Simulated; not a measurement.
A short materials screen. When a metal or semiconductor film converts to its oxide, the product takes more or less room than the layer it consumed. Under 1 the scale is porous; far over 2 it tends to buckle or spall.

The reference row is α-quartz SiO2. A film 10 nm thick converts fully, free to grow only along its normal.

Where the numbers come from: volume per atom: r²SCAN, relaxed cell; the element's atomic volume: r²SCAN, the element in its room-temperature structure; ΔH_f: r²SCAN, 0 K, against the elements in the same set-up, no fitted corrections.

Runs started from generated or typed cells of the structure named: TiO2. No claim is made that these are known or stable phases: SiO2 (I-42d, tI12); Nb2O5 (C2/m, mS14); HfO2 (rutile). Over 15 meV/atom above the lowest phase of their formula at hand: HfO2 (rutile) (41 meV/atom, r²SCAN). Spin–orbit coupling is left out unless named. ΔH_f counts from the lowest computed solid of each element, oxygen or nitrogen as a molecular crystal: Hf (P6_3/mmc), Nb (Im-3m), O (C2/m, antiferromagnetic), Si (Fd-3m), Ti (P6/mmm).

Working rules: volume per host atom = V × atoms per host atom; ratio = product volume per host atom/element's volume; thickness = start × ratio.

```
crystal                   V (Å³/atom)  atoms per host atom  V of the element (Å³/atom)  ΔH_f (eV/atom)  product volume per host atom (Å³)  Pilling–Bedworth ratio  final thickness (nm)
------------------------  -----------  -------------------  --------------------------  --------------  ---------------------------------  ----------------------  --------------------
SiO2 (I-42d, tI12)              14.91                3.000                       20.17          −2.989                             44.730                   2.218                  22.2
TiO2 (anatase)                  11.40                3.000                       17.31          −3.299                             34.200                   1.976                  19.8
α-quartz SiO2, reference        12.62                3.000                       20.17          −2.994                             37.860                   1.877                  18.8
Nb2O5 (C2/m, mS14)              14.03                3.500                       18.00          −2.852                             49.105                   1.773                  17.7
HfO2 (rutile)                   12.56                3.000                       22.35          −3.734                             37.680                   1.686                  16.9
```

Question: A slip was made in one value of «Pilling–Bedworth ratio» and carried on. Locate it and redo the row.

Answer: The row of Nb2O5 (C2/m, mS14) shows 1.773. From its own inputs, Pilling–Bedworth ratio: 49.105/18.00 = 2.728. Carried on: final thickness: 10 × 2.728 = 27.3 nm. The other rows agree with the rules.

With the correction: In order of Pilling–Bedworth ratio, lowest first: HfO2 (rutile) (1.686 ± 0.056), α-quartz SiO2 (1.877 ± 0.062), TiO2 (1.976 ± 0.066), SiO2 (I-42d, tI12) (2.218 ± 0.074), Nb2O5 (C2/m, mS14) (2.728 ± 0.090). The ± follows from allowances picked for this note (volume per atom 1 %, element's atomic volume 1 %, 3 % for the model), carried to first order and added in quadrature; ≈ joins neighbours closer than their two ± added in quadrature.

Grown layers are often amorphous and less dense than these crystals (thermal SiO2 exceeds the quartz figure). Phases over 50 meV/atom above the lowest one at hand were not drawn (by r²SCAN where it compared them, else by the largest value; a layered or molecular lowest phase counts only with a dispersion term); other phases could lie lower still. Rows are perfect crystals in the structures named, stable or not; films, defects and interfaces will differ. The rows are a sample and no shortlist: familiar crystals first, some related and some not, whatever their agreement with measurement; tables with many equal figures were not kept. Limits of the draw: ΔH_f under −0.1 eV/atom, no layered crystals; for ΔH_f, runs without a dispersion term and no Mn. Titanium's lowest computed cell (P6/mmm) is not its room-temperature one (hcp), which gives the volume. As a rule kept out of such tables: 4f compounds, open-shell compounds run without a Hubbard term, cells found unstable in the tests at hand, cells close to a higher symmetry, and runs set to a pressure or over 12 % in volume from the crystal's fullest run.
